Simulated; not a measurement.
LiC6:
```cif
data_C6Li
_chemical_formula_sum 'Li1 C6'
_space_group_name_H-M_alt 'P 1'
_space_group_IT_number 1
_cell_length_a 4.30917
_cell_length_b 4.30917
_cell_length_c 3.65637
_cell_angle_alpha 90.000
_cell_angle_beta 90.000
_cell_angle_gamma 120.000
loop_
_space_group_symop_operation_xyz
  'x, y, z'
loop_
_atom_site_label
_atom_site_type_symbol
_atom_site_fract_x
_atom_site_fract_y
_atom_site_fract_z
_atom_site_occupancy
Li1 Li 0.00000 0.00000 0.00000 1
C1 C 0.00000 0.33361 0.50000 1
C2 C 0.00000 0.66639 0.50000 1
C3 C 0.66639 0.00000 0.50000 1
C4 C 0.33361 0.00000 0.50000 1
C5 C 0.66639 0.66639 0.50000 1
C6 C 0.33361 0.33361 0.50000 1
```

This is the PBEsol-relaxed structure.

All from the unnamed program at the PBEsol level (PAW), unless another level is named. Give the electronic character.

metallic (no gap).

What about the formation energy from the elements (no fitted shifts)?

-0.036 eV/atom.

And the density of states at the Fermi level?

0.16 states/eV per atom (mean over ±0.08 eV).

Space group P6/mmm. The first step of the workflow began from a Materials Project structure, measured or hypothetical; the Crystallography Open Database copy checked does not list it. Whether it is the stable phase at ambient conditions was not checked. The PBEsol relaxation kept the symmetry of its start; its stability against distortions is not shown here. The references are the lowest solids computed at this level, not always the standard phases.

Potentials: the earlier of the program's two PAW sets. The files were generated under PBE; for other functionals the program regenerates the frozen cores, and for LDA and PBEsol the local potential too.
